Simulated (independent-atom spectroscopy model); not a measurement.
Calculated thin-foil intensities (RBEB ionisation, xraylib yields and rates) for an ideal detector. Only a fixed set of main lines is modelled (Kα, Kβ; from Sc Lℓ, Lη, Lα, Lβ1-4,6,15, Lγ1-3; from Gd Mα and Mβ, which are rough), and Siegbahn partners within 80 eV are merged at their weighted mean. Lines under 0.5 % are left out. Conditions: 300 keV beam, spectrum up to 20 keV.

Q: Every element of the compound shows at least one peak. Which elements are present, and in what ratio?

```tsv
energy (keV)	relative intensity
1.041	18.2
1.348	28.3
1.388	10.1
2.622	100.0
2.816	8.1
5.943	1.1
6.716	26.1
7.471	2.2
7.526	11.6
7.653	3.1
7.910	4.4
8.757	2.0
9.072	1.3
```

In this model the signal per atom, relative to the largest, is 0.641 for the peak at 1.041, 1.00 for the peak at 1.348, 0.882 for the peak at 2.622.

A: NaHoCl₄. Assignments: 1.041 Na Kα1,2, 1.348 Ho Mα1,2, 1.388 Ho Mβ, 2.622 Cl Kα1,2, 2.816 Cl Kβ1,3, 5.943 Ho Lℓ, 6.716 Ho Lα1,2, 7.471 Ho Lβ4, 7.526 Ho Lβ1, 7.653 Ho Lβ3, 7.910 Ho Lβ2,15, 8.757 Ho Lγ1, 9.072 Ho Lγ2,3. Intensity over signal per atom gives Na 18.2/0.641 ≈ 28, Ho 28.3/1.00 ≈ 28, Cl 100.0/0.882 ≈ 110, in the ratio 1 : 1 : 4.
